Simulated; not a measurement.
# How far is this ErAs from the hull?

Level of theory: DFT PBE, scalar-relativistic, plane waves, PAW, and for the lanthanide a 4f-in-core norm-conserving potential. All cells share a 770 eV cutoff and Γ-centred k meshes spaced at most about 0.3 Å⁻¹ (about 0.25 or finer for metals, 2π included). No spin polarisation.

Energies over the elements count from the elements' standard structures at the same level, with no fitted energy shifts.

These are static total energies at zero pressure. The reference form of As is held partly by dispersion forces, which this level lacks.

The competitors are the elements and 1 reference phase of this chemical system (from databases or known types: ErAs), relaxed at the same level; other known phases may be missing.

The candidate was reached from: CeCd type (P4/mmm).

```cif
data_structure
_symmetry_space_group_name_H-M 'P4/mmm'
_symmetry_Int_Tables_number 123
_cell_length_a 3.6633
_cell_length_b 3.6633
_cell_length_c 3.2458
_cell_angle_alpha 90.000
_cell_angle_beta 90.000
_cell_angle_gamma 90.000
_cell_volume 43.56
loop_
_atom_site_label
_atom_site_type_symbol
_atom_site_symmetry_multiplicity
_atom_site_Wyckoff_symbol
_atom_site_fract_x
_atom_site_fract_y
_atom_site_fract_z
_atom_site_occupancy
Er1 Er 1 d 0.50000 0.50000 0.50000 1
As1 As 1 a 0.00000 0.00000 0.00000 1
```

Task: Where does it stand against these competitors?

Result: Not the lowest form: another structure of the same formula lies lower. Its formation energy is -1.028 eV/atom. The lowest competing phase at this composition is this:

```tsv
phase	space group	source	share of atoms	ΔE_f (eV/atom)
ErAs	Fm-3m (No. 225)	COD	1.0000	-1.536
```

The candidate lies 0.51 eV/atom above this phase. The candidate matches no cell in the subsets of the Crystallography Open Database and the Materials Project at hand. The margin is far too high for a likely synthesis. It has the tetragonally distorted caesium chloride type.

The lanthanide is trivalent by construction, without f bands, f moments or other valences. The reference runs of the other elements, and any phases without the lanthanide, used 420 eV, which shifts energies against them by under 10 meV/atom. The lanthanide's reference is the lowest of its hcp, dhcp and fcc cells.
